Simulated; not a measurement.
# In3Ru: computed property card

In3Ru:
```
In3Ru
1.0
    7.02200     0.00000     0.00000
    0.00000     7.02200     0.00000
    0.00000     0.00000     7.29822
In Ru
12 4
Direct
  0.15520   0.15520   0.26360
  0.84480   0.84480   0.73640
  0.34480   0.65520   0.76360
  0.65520   0.34480   0.23640
  0.84480   0.84480   0.26360
  0.15520   0.15520   0.73640
  0.65520   0.34480   0.76360
  0.34480   0.65520   0.23640
  0.50000   0.00000   0.00000
  0.50000   0.00000   0.50000
  0.00000   0.50000   0.50000
  0.00000   0.50000   0.00000
  0.65599   0.65599   0.00000
  0.34401   0.34401   0.00000
  0.84401   0.15599   0.50000
  0.15599   0.84401   0.50000
```

Space group P4_2/mnm (No. 136); conventional cell a = 7.0220 Å, b = 7.0220 Å, c = 7.2982 Å, α = 90.00°, β = 90.00°, γ = 90.00°.

Method: the unnamed program at the r²SCAN level (PAW). Structure relaxed to zero pressure with the same functional. Other levels are named where they apply.

**Cell and energy**

```yaml
volume_per_atom: 22.49 Å³
density: 8.22 g/cm³
Formation energy from the elements (no fitted shifts): -0.24 eV/atom
```

**Electronic structure**

```yaml
band_gap: 0.38 eV (indirect)
valence_band_maximum: on the A–Z line, 12 % of the way from A
conduction_band_minimum: on the Γ–Z line, 78 % of the way from Γ (2 equivalent valleys)
smallest_direct_gap_on_the_standard_path: 0.77 eV
electron_effective_mass: 0.52, 0.93, 0.93 mₑ (principal values)
Electron effective mass with spin–orbit coupling: 0.53, 0.93, 0.93 mₑ (principal values)
hole_effective_mass: 0.22, 0.24, 1.1 mₑ (principal values)
Hole effective mass with spin–orbit coupling: 0.22, 0.24, 1.3 mₑ (principal values)
HSE06 gap on the r²SCAN cell: 0.56 eV
Gap with spin–orbit coupling: 0.38 eV
```

**Mechanics**

```yaml
Bulk modulus (Birch–Murnaghan fit): 932 kbar
Pressure derivative B′: 4.8
```

**Charges**

```yaml
bader_charges: In +0.27 to +0.29, Ru -0.86 e
```

The first step of the workflow began from a Materials Project structure, measured or hypothetical; the Crystallography Open Database copy checked does not list it. Its standing as an ambient phase is unchecked. The r²SCAN relaxation kept the symmetry of its start; its stability against distortions is not shown here. No spin polarisation was allowed. The references are the lowest solids computed at this level, not always the standard phases. Spin–orbit coupling is left out wherever it is not named.

Potentials: the later of the program's two PAW sets.
